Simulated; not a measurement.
hypothetical BAs (rock salt)

```cif
data_AsB
_chemical_formula_sum 'As1 B1'
_space_group_name_H-M_alt 'P 1'
_space_group_IT_number 1
_cell_length_a 3.22905
_cell_length_b 3.22905
_cell_length_c 3.22905
_cell_angle_alpha 60.000
_cell_angle_beta 60.000
_cell_angle_gamma 60.000
loop_
_space_group_symop_operation_xyz
  'x, y, z'
loop_
_atom_site_label
_atom_site_type_symbol
_atom_site_fract_x
_atom_site_fract_y
_atom_site_fract_z
_atom_site_occupancy
As1 As 0.00000 0.00000 0.00000 1
B1 B 0.50000 0.50000 0.50000 1
```

This relaxed cell (volume V₀) is scaled evenly in all directions, its shape held. Symmetry pins the atoms to their sites.

Level of theory: PBEsol (plane waves to 420 eV, PAW, scalar-relativistic). k mesh 18×18×18 (Γ-centred), Fermi-Dirac smearing 0.05 eV. The energy includes the smearing's −TS. Compression counts positive. BAs was placed on the rocksalt prototype; in this space group it isn't among the measured cells at hand, so it is a hypothetical phase, unless it forms under other conditions; the measured ambient cells at hand have space group No. 216. BAs was relaxed with its symmetry unable to fall. ΔE is measured from the relaxed starting cell.

### Question
What ΔE (kJ/mol of atoms) and P (GPa) does the calculation give at V/V₀ = 0.960, 0.980, 0.990, 1.010, 1.020, 1.030, 1.040, 1.050?

### Answer
```json
[
 {"V/V₀": "0.960", "ΔE (kJ/mol of atoms)": "0.9", "P (GPa)": "6.4"},
 {"V/V₀": "0.980", "ΔE (kJ/mol of atoms)": "0.2", "P (GPa)": "3.0"},
 {"V/V₀": "0.990", "ΔE (kJ/mol of atoms)": "0.1", "P (GPa)": "1.5"},
 {"V/V₀": "1.010", "ΔE (kJ/mol of atoms)": "0.1", "P (GPa)": "-1.4"},
 {"V/V₀": "1.020", "ΔE (kJ/mol of atoms)": "0.2", "P (GPa)": "-2.7"},
 {"V/V₀": "1.030", "ΔE (kJ/mol of atoms)": "0.4", "P (GPa)": "-4.0"},
 {"V/V₀": "1.040", "ΔE (kJ/mol of atoms)": "0.8", "P (GPa)": "-5.1"},
 {"V/V₀": "1.050", "ΔE (kJ/mol of atoms)": "1.2", "P (GPa)": "-6.3"}
]
```

(Under strain, the slope of the energy per volume gives the stress and its curvature an elastic modulus.)
